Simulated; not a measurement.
Mg$_{2}$Ge (anti-fluorite, Fm-3m), a = 6.367 Å, b = 6.367 Å, c = 6.367 Å, α = 90.00°, β = 90.00°, γ = 90.00°; the cell used has 3 atoms.

Relaxed with r²SCAN.

Tabulate the valence density and the electron localisation function along the shortest Mg–Mg contact (3.18 Å), DFT-r²SCAN with PAW potentials.



| distance from Mg (Å) | density (e/Å³) | ELF |
|---|---|---|
| 0.32 | 14.84 | 0.35 |
| 0.48 | 5.33 | 0.43 |
| 0.64 | 1.15 | 0.32 |
| 0.80 | 0.24 | 0.09 |
| 0.96 | 0.12 | 0.03 |
| 1.11 | 0.10 | 0.09 |
| 1.27 | 0.10 | 0.23 |
| 1.43 | 0.10 | 0.33 |
| 1.59 | 0.10 | 0.35 |
| 1.75 | 0.10 | 0.33 |
| 1.91 | 0.10 | 0.23 |
| 2.07 | 0.10 | 0.09 |
| 2.23 | 0.12 | 0.03 |
| 2.39 | 0.24 | 0.09 |
| 2.55 | 1.15 | 0.32 |
| 2.71 | 5.33 | 0.43 |
| 2.87 | 14.84 | 0.35 |

The density is the valence pseudo-density with augmentation charge, so density and ELF within about 1 Å of a nucleus are not all-electron values.

Symmetry was held in the r²SCAN relaxation; of distortions, only those at the zone centre were tested.

Potentials: the later of the program's two PAW sets.
